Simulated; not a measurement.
According to PBE in a plane-wave PAW code, Na2Se in the anti-fluorite structure (Fm-3m) relaxes to a = 6.849 Å. Na has 4 nearest neighbours from 2.97 Å (tetrahedral); Se has 8 nearest neighbours from 2.97 Å (cubic). Against the elements it lies at -1.07 eV/atom, with no fitted shifts.

It is gapped at this level: 2.01 eV (direct). The valence maximum lies at Γ and the conduction minimum at Γ. Electrons at the band edge weigh 0.23 mₑ (isotropic).

An equation-of-state fit gives a bulk modulus of 23.9 GPa.

The workflow started from an entry of the Crystallography Open Database (COD). Its standing as an ambient phase is unchecked. The cell was relaxed with PBE under the symmetry of its start; whether a distortion lowers the energy is not shown. The references are the lowest solids computed at this level, not always the standard phases. Spin–orbit coupling is left out wherever it is not named.

Potentials: the later of the program's two PAW sets.
